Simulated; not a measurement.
How far is this Tb4S from the hull?

These are results of an electronic-structure code, DFT PBE, scalar-relativistic, plane waves, PAW, and for the lanthanide a 4f-in-core norm-conserving potential, not measurements. Settings: cutoff 690 eV, Γ-centred meshes spaced at most about 0.3 Å⁻¹, and about 0.25 Å⁻¹ or finer for metals (2π included), Gaussian smearing. No spin polarisation.

Formation energies are uncorrected and refer to the elements' standard structures at the same level.

All energies are static (0 K, no zero-point motion). In TbS Fm-3m an odd number of valence electrons (the lanthanide is held trivalent, its 4f shell in the core) allows no gap without spin; another valence of the lanthanide, a larger cell or a magnetic state could open one. The reference form of S is held partly by dispersion forces, which this level lacks.

The competitors are the elements and 4 reference phases of this chemical system (from databases or known types: Tb2S3, Tb5S7, TbS, TbS2), relaxed at the same level; other known phases may be missing.

The candidate was reached from: random cell.

```cif
data_structure
_symmetry_space_group_name_H-M 'I4/mmm'
_symmetry_Int_Tables_number 139
_cell_length_a 7.1683
_cell_length_b 7.1683
_cell_length_c 6.6160
_cell_angle_alpha 90.000
_cell_angle_beta 90.000
_cell_angle_gamma 90.000
_cell_volume 339.96
loop_
_atom_site_label
_atom_site_type_symbol
_atom_site_symmetry_multiplicity
_atom_site_Wyckoff_symbol
_atom_site_fract_x
_atom_site_fract_y
_atom_site_fract_z
_atom_site_occupancy
Tb1 Tb 8 h 0.25488 0.25488 0.50000 1
S1 S 2 b 0.00000 0.00000 0.50000 1
```

Q: Into what would it decompose?

A: Its formation energy is 0.113 eV/atom. The lowest competing mixture at this composition is this:

```json
{"phase": "Tb", "space group": "-", "source": "element", "share of atoms": "0.6000", "ΔE_f (eV/atom)": "0.000"}
{"phase": "TbS", "space group": "Fm-3m (No. 225)", "source": "Materials Project", "share of atoms": "0.4000", "ΔE_f (eV/atom)": "-2.003"}
```

The mixture lies at -0.801 eV/atom, and the candidate lies 0.91 eV/atom above it. The candidate matches no cell in the subsets of the Crystallography Open Database and the Materials Project at hand. A phase this far over the hull is unlikely to be made.

The lanthanide is trivalent by construction, without f bands, f moments or other valences. The reference runs of the other elements, and any phases without the lanthanide, used 420 eV, which shifts energies against them by under 10 meV/atom. The lanthanide's reference is the lowest of its hcp, dhcp and fcc cells.
